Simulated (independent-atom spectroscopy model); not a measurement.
# Y₆NiI₁₀: electron backscattering and penetration

Material: Y₆NiI₁₀, density 4.842 g/cm³ (from a DFT-relaxed cell). Monte Carlo simulation with 6000 electron tracks, free-atom Dirac elastic cross sections and the Joy-Luo stopping power; no straggling, secondaries or channelling.

Beam tilt 0° from the normal.

```tsv
beam (keV)	backscatter coefficient	mean exit energy / beam energy	depth holding 99 % of tracks (nm)	median deposition depth (nm)	radius holding 90 % of exits (nm)
5	0.39	0.73	230	67	110
20	0.40	0.74	2000	580	1100
25	0.38	0.73	2800	830	1500
```

Run: 2.0 s of CPU time on 1 thread of Intel(R) Xeon(R) Processor @ 2.60GHz (shared host), peak memory 0.87 GiB.
